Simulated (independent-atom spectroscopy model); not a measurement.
Calculated for a thin film: kinematic factor at the mean atomic weight, Rutherford cross section in the laboratory frame with L'Ecuyer screening, area = atoms × cross section. Energy loss, isotope splitting and nuclear resonances are left out, resolution is ideal, and atoms about as light as the ion give no peak. Conditions: 2 MeV ⁴He ions, scattering angle 150°.

**Question.** Which composition gives this spectrum?

```tsv
energy (keV)	relative intensity
667	0.14
1591	17.4
1839	100.0
```

In this model the signal per atom, relative to the largest, is 0.00827 for the peak at 667, 0.174 for the peak at 1591, 1.00 for the peak at 1839.

A. HfZnN₂
B. Hf₃Zn₃N
C. Hf₆Zn₆N
D. Hf₃ZnN

**Answer.** C. Assignments: 667 N, 1591 Zn, 1839 Hf. Intensity over signal per atom gives N 0.14/0.00827 ≈ 17, Zn 17.4/0.174 ≈ 100, Hf 100.0/1.00 ≈ 100, in the ratio 1 : 6 : 6.
